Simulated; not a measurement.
TlBr:
```xyz
2
Lattice="3.9798 0.0000 0.0000 0.0000 3.9798 0.0000 0.0000 0.0000 3.9798" Properties=species:S:1:pos:R:3 pbc="T T T"
Tl     0.0000     0.0000     0.0000
Br     1.9899     1.9899     1.9899
```

This is the PBE+D3(BJ)-relaxed structure.

Task: All from the unnamed program at the PBE+D3(BJ) level (PAW), unless another level is named. Predict the Born charges (a third of the trace).

Result: Tl +2.11, Br -2.11 e.

Task: What about the static dielectric constant ε0 (ions relaxed, cell fixed)?

Result: 48.6.

Task: What about the electronic dielectric constant ε∞ (DFPT)?

Result: 6.04.

Task: What about the Bader charges?

Result: Tl +0.65, Br -0.65 e.

Space group Pm-3m (CsCl type). Symmetry was held in the PBE+D3(BJ) relaxation; phonons on a q-mesh show no instability. Scalar-relativistic: spin–orbit coupling is off unless named, which matters more the heavier the elements.

Potentials: the later of the program's two PAW sets.
